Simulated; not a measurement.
Input:

Input:
```yaml
crystal:
  lattice:
    - [3.797461575, 0.0, 0.0]
    - [-1.8987307875, 3.2886981939, 0.0]
    - [0.0, 0.0, 6.2618674024]
  atoms:
    - { symbol: Zr, position: [0.0, 0.0, 0.0] }
    - { symbol: Se, position: [0.3333333333, 0.6666666667, 0.249762682] }
    - { symbol: Se, position: [0.6666666667, 0.3333333333, 0.750237318] }
kpoints:
  mp_grid: { grid: [8, 8, 5] }
hamiltonian:
  xc: r2scan
  dispersion: d4
  pseudopotentials: { kind: paw }
scf:
  occupations: { method: fixed }
phonons:
  method: dfpt
  response_accuracy: low
  eigenvectors: true
  rigid_motions: translations
  dielectric: true
```

Output (shortened):

```
Pseudopotential: Zr, paw, valence charge 12
Pseudopotential: Se, paw, valence charge 16
Functional definition: r2SCAN
Crystal: 3 atoms, lattice volume = 78.203 Å³
Basis set: ecut = 500 eV, 1967 PW (Γ), exchange–correlation on 150×150×240 points (125 copies of the dense FFT grid, shifted against one another)
Bands: 27, of which v1, the nominal top of the filled ones, is band 22 counted from 1 (21 counted from 0)
Symmetry: 12 space group operations
k-points: 93 of 320 (irreducible under 2 space group operations, time reversal used)
SCF iter   1: F=—  HF=-15156.341110 eV  |F-HF|=—  |Δ(HF+E_count)|=         —  Δρ=1.01e-2  dr2=2.30e-1  dr2_τ=2.29e-2  ethr=1.77e-3  ⟨swp⟩=4.2  Hψ=8145  notcnv=0  defer=193
preconditioner: auto → Resta (q_TF=auto, 2.479 Å⁻¹)
SCF iter   2: F=—  HF=-15156.328219 eV  |F-HF|=—  |Δ(HF+E_count)|=   1.29e-2  Δρ=3.03e-3  dr2=6.62e-3  dr2_τ=4.54e-3  ethr=5.23e-4  ⟨swp⟩=2.5  Hψ=3965  notcnv=0  defer=268
SCF iter   3: F=—  HF=-15156.330136 eV  |F-HF|=—  |Δ(HF+E_count)|=   1.92e-3  Δρ=1.60e-3  dr2=1.45e-3  dr2_τ=8.86e-5  ethr=1.50e-5  ⟨swp⟩=2.0  Hψ=4650  notcnv=0  defer=279
SCF iter   4: F=—  HF=-15156.330637 eV  |F-HF|=—  |Δ(HF+E_count)|=   5.01e-4  Δρ=5.01e-4  dr2=1.30e-4  dr2_τ=7.95e-6  ethr=3.30e-6  ⟨swp⟩=2.0  Hψ=3372  notcnv=0  defer=279
SCF iter   5: F=—  HF=-15156.330700 eV  |F-HF|=—  |Δ(HF+E_count)|=   6.30e-5  Δρ=1.02e-4  dr2=9.83e-6  dr2_τ=5.81e-7  ethr=2.96e-7  ⟨swp⟩=3.0  Hψ=4570  notcnv=0  defer=125
SCF iter   6: F=—  HF=-15156.330705 eV  |F-HF|=—  |Δ(HF+E_count)|=   4.67e-6  Δρ=2.23e-5  dr2=3.57e-7  dr2_τ=2.76e-8  ethr=2.23e-8  ⟨swp⟩=2.0  Hψ=3159  notcnv=0  defer=93
SCF iter   7: F=—  HF=-15156.330706 eV  |F-HF|=—  |Δ(HF+E_count)|=   7.81e-7  Δρ=4.28e-6  dr2=3.57e-8  dr2_τ=1.84e-9  ethr=8.11e-10  ⟨swp⟩=2.0  Hψ=4452  notcnv=0  defer=93
SCF iter   8: F=—  HF=-15156.330706 eV  |F-HF|=—  |Δ(HF+E_count)|=   8.28e-9  Δρ=9.44e-7  dr2=7.95e-10  dr2_τ=1.81e-11  ethr=8.12e-11  ⟨swp⟩=2.0  Hψ=3034  notcnv=0  defer=93
SCF iter   9: F=-15156.330706 eV  HF=-15156.330706 eV  |F-HF|=5.46e-12  |Δ(HF+E_count)|=  6.26e-10  Δρ=1.88e-7  dr2=4.14e-11  dr2_τ=9.97e-13  ethr=1.00e-12  ⟨swp⟩=12.1  Hψ=14202  notcnv=0
SCF 1 converged in 9 iterations: F = -15156.330706 eV  dr2 = 4.14e-11
NSCF: frozen V_eff on 5 k-points
DFPT response loops at Γ: preconditioner auto → Resta (q_TF=auto, 2.479 Å⁻¹)  ε∞=9.0 (no band partly filled) …
── the response to a field inside a basis, on 14×14×8 k-points: an SCF that follows is theirs, and a resumed run solves both again ──
Crystal: 3 atoms, lattice volume = 78.203 Å³
Bands: 23, of which v1, the nominal top of the filled ones, is band 22 counted from 1 (21 counted from 0)
k-points: 420 of 1568 (irreducible under 4 space group operations)
SCF iter   1: F=—  HF=-15156.322104 eV  |F-HF|=—  |Δ(HF+E_count)|=         —  Δρ=1.76e-4  dr2=2.53e-5  dr2_τ=3.31e-6  ethr=1.00e-1
preconditioner: auto → Resta (q_TF=auto, 2.479 Å⁻¹)
SCF iter   2: F=—  HF=-15156.322105 eV  |F-HF|=—  |Δ(HF+E_count)|=   9.61e-7  Δρ=8.59e-5  dr2=2.91e-6  dr2_τ=9.17e-7  ethr=5.74e-8
SCF iter   3: F=—  HF=-15156.322107 eV  |F-HF|=—  |Δ(HF+E_count)|=   1.91e-6  Δρ=3.17e-5  dr2=4.92e-7  dr2_τ=5.02e-8  ethr=6.61e-9
SCF iter   4: F=-15156.322107 eV  HF=-15156.322107 eV  |F-HF|=4.06e-9  |Δ(HF+E_count)|=   2.84e-7  Δρ=6.47e-6  dr2=2.97e-8  dr2_τ=1.93e-9  ethr=1.12e-9
SCF 1 converged in 4 iterations: F = -15156.322107 eV  dr2 = 2.97e-8
DFPT response loops at Γ: preconditioner auto → Resta (q_TF=auto, 2.479 Å⁻¹)  ε∞=8.8 (no band partly filled) …
WARN: field response: ε∞ stands inside a basis, on 14×14×8 points …
phonon interpolation: 6 periodic images of 2 blocks of the force constants (a block to an ordered pair of atoms and a translation) lie up to 4.87e-3 Å farther …
SCF converged after 9 iterations
Free energy (F): -15156.330706 eV
Harris-Foulkes:  -15156.330706 eV  (|F-HF|=5.46e-12)
Internal energy: -15156.330706 eV  (E = F + TS)
E sigma→0 (E₀):  -15156.330706 eV
Fermi energy:    8.250868 eV
--- Per-component energies (eV) ---
  E_band       = -940.718548
  E_kinetic    = 569.804672
  E_local      = -5935.224222  (includes V_loc(G=0)·N_el)
  E_nonlocal   = -1114.122505
  E_hartree    = 2802.377299
  E_xc         = -353.676886
  E_vxc        = -423.890180  (∫ρ·V_xc dr)
  E_paw        = -6819.436502  (= ΣΔE_a)
  E_vpaw       = 335.342017  (= ΣTr[D̂ρ^β])
  E_aug_tail   = -0.000405  (compensation charges beyond the density's cutoff)
  E_vtau       = 22.617443  (kinetic-family band-sum trace: ∫τ·v_τ [+ j·A + Jᵃ·Aᵃ] dr)
  E_ewald      = -4302.040895
  E_disp       = -0.316980  (pairwise vdW)
  E_core_change = -3.694282  (= ΣΔE_core)
  E_smearing   =  0.000000  (= −TS)
  E_closure    =  0.000000  (closes the sum)
  Σ components = -15156.330706   (vs F -15156.330706, Δ=0.00e0)
  [band-id]    e_kinetic+e_local+e_nonlocal+2·e_hartree+e_vxc+e_vpaw+e_augmentation_tail+e_vtau = -940.718582   (vs E_band -940.718548, Δ=-3.41e-5)
--- Band table (eV; the first three rows and the last of 93) ---
  k-point 0: bands = ["-42.8885", "-39.2786", "-39.2786", "-39.2785", "-39.2785", "-39.2722", "-39.2719", "-39.2699", "-39.2699", "-39.2697", "-39.2697", "-20.2193", "-20.1092", "-20.1092", "-5.3286", "-4.0651", "3.5995", "5.5409", "5.5409", "8.2483", …
  k-point 1: bands = ["-42.8885", "-39.2787", "-39.2787", "-39.2784", "-39.2784", "-39.2722", "-39.2720", "-39.2699", "-39.2699", "-39.2697", "-39.2697", "-20.2194", "-20.1092", "-20.1092", "-5.2591", "-4.1719", "3.8794", "5.5559", "5.5559", "7.5710", …
  k-point 2: bands = ["-42.8885", "-39.2787", "-39.2787", "-39.2784", "-39.2784", "-39.2721", "-39.2720", "-39.2700", "-39.2700", "-39.2697", "-39.2697", "-20.2195", "-20.1091", "-20.1091", "-5.1093", "-4.3802", "4.5305", "5.5811", "5.5811", "6.4932", …
  k-point 92: bands = ["-42.8776", "-39.2787", "-39.2785", "-39.2784", "-39.2762", "-39.2717", "-39.2717", "-39.2697", "-39.2696", "-39.2694", "-39.2693", "-20.2613", "-20.1888", "-20.1705", "-4.2447", "-4.1253", "4.2856", "4.5090", "5.6095", "5.8330", …
--- Phonons (Γ-DFPT): 4 representative perturbations + reference, on 93 of 320 k-points (Σ response iterations 27) ---
  ASR residual: 3.722e-4 → 0.000e0 eV/Å²; symmetrization residual: 4.478e-4 eV/Å²
  pairwise dispersion correction: d4 (s6 = 1.0, s8 = 0.6018749, s9 = 1.0, a1 = 0.51559235, a2_bohr = 5.77342911), with the weights of each atom's references …
  ASR residual per site (eV/Å²): 3.72e-4 1.76e-4 1.76e-4
  Γ frequencies (cm⁻¹): 0.00 0.00 0.00 111.73 111.73 148.13 148.13 193.90 250.52
  ε∞ (high-frequency dielectric tensor):
       12.403265     0.000000     0.000000
        0.000000    12.403265     0.000000
        0.000000     0.000000     6.066143
  ε⁰ (static dielectric tensor: ions relaxed, cell fixed):
       56.667236     0.000000     0.000000
        0.000000    56.667236     0.000000
        0.000000     0.000000     6.663916
  ε⁰ − ε∞ (ionic part):
       44.263971     0.000000     0.000000
        0.000000    44.263971     0.000000
        0.000000     0.000000     0.597773
  softest optical mode at Γ: 111.73 cm⁻¹; the repairs (sum rule, projections) moved no ω² at Γ by more than (3.87 cm⁻¹)²
  Born effective charges Z* (e; rows j = field, columns β = displacement):
    site 0:
         7.12623    0.00000    0.00000
         0.00000    7.12623    0.00000
         0.00000    0.00000    1.85679
    site 1:
        -3.56311    0.00000    0.00000
         0.00000   -3.56311    0.00000
         0.00000    0.00000   -0.92840
    site 2:
        -3.56311    0.00000    0.00000
         0.00000   -3.56311    0.00000
         0.00000    0.00000   -0.92840
  Z* charge neutrality: 2.275e-3 e pre-enforcement
  solved inside a basis spanned on kpoints, on 14×14×8 k-points, its susceptibility summed on 18×18×10 …
  optical modes at Γ without the LO–TO term, one row a degenerate level:
      ω (cm⁻¹)  modes    IR ((D/Å)²/amu)
        111.73      2            40.5228
        148.13      2             0.0000
        193.90      1             0.0000
        250.52      1             1.3755
  optical modes at Γ + LO–TO along q̂ = [1.0000, 0.0000, 0.0000]:
      ω (cm⁻¹)  modes    IR ((D/Å)²/amu)
        111.73      1            20.2614
        148.13      2             0.0000
        193.90      1             0.0000
        238.82      1            20.2614
        250.52      1             1.3755
  optical modes at Γ + LO–TO along q̂ = [0.0000, 1.0000, 0.0000]:
      ω (cm⁻¹)  modes    IR ((D/Å)²/amu)
        111.73      1            20.2614
        148.13      2             0.0000
        193.90      1             0.0000
        238.82      1            20.2614
        250.52      1             1.3755
  optical modes at Γ + LO–TO along q̂ = [0.0000, 0.0000, 1.0000]:
      ω (cm⁻¹)  modes    IR ((D/Å)²/amu)
        111.73      2            40.5228
        148.13      2             0.0000
        193.90      1             0.0000
        262.57      1             1.3755
```

Cost: very roughly 20 core-minutes on shared cores.

Space group P-3m1 (CdI2 type). Symmetry was held in the r²SCAN+D4 relaxation; phonons on a q-mesh show no instability. The run is not spin-polarised. Spin–orbit coupling is left out wherever it is not named.

Potentials: the later of the program's two PAW sets.

The program is a plane-wave DFT code.
